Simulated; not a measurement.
A starting guess for InAs:

```xyz
2
Lattice="0.0000 3.0373 3.0373 3.0373 0.0000 3.0373 3.0373 3.0373 0.0000" Properties=species:S:1:pos:R:3 pbc="T T T"
As     4.5559     4.5559     4.5559
In     0.0000     0.0000     0.0000
```

### Question
What pressure does DFT-PBEsol with PAW potentials find here?

### Answer
0.4 GPa.

### Question
Cell and atoms are relaxed under the start's symmetry. What changes?

### Answer
The volume grows by 0.7 % and the energy changes by 0 meV/atom; space group F-43m. Structure at the end of this first relaxation, on a coarse k-mesh:
```xyz
2
Lattice="0.0000 3.0441 3.0441 3.0441 0.0000 3.0441 3.0441 3.0441 0.0000" Properties=species:S:1:pos:R:3 pbc="T T T"
As     4.5662     4.5662     4.5662
In     0.0000     0.0000     0.0000
```

The PBEsol relaxation kept the symmetry of its start.

Potentials: the later of the program's two PAW sets.
